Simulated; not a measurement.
SnS₂ (CdI2 type, space group No. 164) under volume change, DFT-r²SCAN+D4 with PAW potentials, shape and atoms relaxed at each volume.

```csv
V (Å³/atom),E − E(relaxed) (meV/atom),P (GPa)
21.172,19.6,3.56
21.870,7.7,1.97
22.568,1.7,0.82
23.266,0.0,0.00
23.964,1.3,-0.53
24.662,4.4,-0.88
25.360,8.6,-1.06
```

### Question
What does a third-order Birch–Murnaghan fit give for V₀, B₀ and B′?

### Answer
V₀ = 23.27 Å³/atom, B₀ = 22.2 GPa, B′ = 12.2.

Space group P-3m1 (CdI2 type). Symmetry was held in the r²SCAN+D4 relaxation; of distortions, only those at the zone centre were tested. Spin–orbit coupling is left out wherever it is not named.

Potentials: the later of the program's two PAW sets.
